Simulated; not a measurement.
## Ge$_{2}$Sb$_{2}$Te$_{5}$: computed property card

Ge$_{2}$Sb$_{2}$Te$_{5}$:
```cif
data_Ge2Sb2Te5
_chemical_formula_sum 'Ge2 Sb2 Te5'
_space_group_name_H-M_alt 'P-3m1'
_space_group_IT_number 164
_space_group_name_Hall '-P 3 2"'
_cell_length_a 4.23210
_cell_length_b 4.23210
_cell_length_c 16.87260
_cell_angle_alpha 90.000
_cell_angle_beta 90.000
_cell_angle_gamma 120.000
loop_
_atom_site_label
_atom_site_type_symbol
_atom_site_symmetry_multiplicity
_atom_site_Wyckoff_symbol
_atom_site_fract_x
_atom_site_fract_y
_atom_site_fract_z
_atom_site_occupancy
Ge1 Ge 2 d 0.66667 0.33333 0.10072 1
Sb1 Sb 2 c 0.00000 0.00000 0.31803 1
Te1 Te 1 a 0.00000 0.00000 0.00000 1
Te2 Te 2 d 0.33333 0.66667 0.19922 1
Te3 Te 2 d 0.66667 0.33333 0.42038 1
```

Space group P-3m1 (No. 164); conventional cell a = b = 4.2321 Å, c = 16.8726 Å, α = β = 90.00°, γ = 120.00°.

Method: plane-wave PAW PBE+D3(BJ). Structure relaxed to zero pressure with the same functional. Other levels are named where they apply.

Cell and energy:

* **Volume per atom**: 29.08 Å³
* **Density**: 6.51 g/cm³
* **Formation energy from the elements (no fitted shifts)**: -0.12 eV/atom

Electronic structure:

- Band gap = 0.13 eV (smallest direct gap 0.13 eV)
- Valence-band maximum = at Γ
- Conduction-band minimum = on the K–Γ line, 84 % of the way from K (6 equivalent valleys)
- Electron effective mass = 0.036, 0.16, 0.31 mₑ (principal values)
- Hole effective mass = 0.011, 0.011, 0.19 mₑ (principal values)
- Gap with spin–orbit coupling = none (metallic)

The PBE+D3(BJ) relaxation kept the symmetry of its start. The references are the lowest solids computed at this level, not always the standard phases. Scalar-relativistic: spin–orbit coupling is off unless named, which matters more the heavier the elements.

Potentials: the earlier of the program's two PAW sets.
